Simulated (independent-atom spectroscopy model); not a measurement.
Calculated: refractive index n = 1 − δ + i β from Henke atomic scattering factors, independent atoms; the tables cover 30 eV to 30 keV.

The intended calculation: HfFeO₃, density 7.961 g/cm³, photon energy 12398.4 eV.

Problem. The run returned δ = 9.062e-07 and β = 9.736e-08. What was wrong with the input?

Solution. The density was typed ten times too small, and δ and β scale with it. The sound input gives δ = 9.062e-06 and β = 9.736e-07. The typed input was:

```yaml
formula: HfFeO3
density: 0.7961   # g/cm3
photon_energy: 12398.4   # eV
```
